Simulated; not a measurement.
Na2Se (anti-fluorite, Fm-3m), PBE in a plane-wave PAW code, all energies at zero smearing, with the estimated change up to a 700 eV cutoff added, with one set of potentials and settings (totals compare only within such a set). Cell of 3 atoms (2 Na, 1 Se): -8445.132 eV.

| element | reference phase | E (eV/atom) |
|---|---|---|
| Na | P6_3/mmc, 2 atoms in the cell | -1486.4171 |
| Se | P3_121, 3 atoms in the cell | -5469.0798 |

Formation energy per atom, worked out: (-8445.132 − 2×(-1486.4171) − 1×(-5469.0798))/3 = -1.073 eV/atom (-103 kJ per mol of atoms), at 0 K, without zero-point energy or fitted corrections.

The workflow started from an entry of the Crystallography Open Database (COD). Its standing as an ambient phase is unchecked. The PBE relaxation kept the symmetry of its start; its stability against distortions is not shown here. The references are the lowest solids computed at this level, not always the standard phases.

Potentials: the later of the program's two PAW sets.
